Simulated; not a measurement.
Monolayer Sc₂NO₂ (M2XT2 MXene (mixed sites)-type, P3m1 in the vacuum cell, 5 atoms) under equal strain ε along x and y, atoms relaxed, r²SCAN+D4 in a plane-wave PAW code. Strained cells keep size and symmetry, so buckling is not allowed; words on stability below refer to the unstrained layer.

| ε (%) | tension xx (N/m) | gap on the k-mesh (eV) |
|---|---|---|
| -4 | -13.39 | 0.71 |
| -2 | -6.31 | 0.97 |
| 0 | 0.00 | 1.20 |
| 2 | 5.53 | 1.40 |
| 4 | ? | ? |

Question: Fit the shown tensions and predict the withheld one.

Answer: A parabola gives σ = 0.00 + 296.0ε + (-969)ε² N/m, whose slope estimates C11 + C12. At ε = 0.04 that is 10.29 N/m. The run itself gave 10.32 N/m.

Question: Do the same for the gap, with a straight line.

Answer: E_g = 1.18 + (11.50)ε eV gives 1.64 eV. The run gave 1.50 eV, so a line does not hold over the range.

The layer was typed in or built on a layer type; whether it exists free-standing was not checked. Symmetry was held in the r²SCAN+D4 relaxation; its stability against distortions is not shown here. All values are for the ferromagnetic state. A second magnetic order, run in a doubled cell on a coarse mesh, came out slightly lower in energy (-1162.1925 against -1162.1922 eV/atom), so ferromagnetism is not shown to be the ground state. Other orbital occupations within this spin state were not tried. No Hubbard U is applied.

Potentials: the later of the program's two PAW sets.
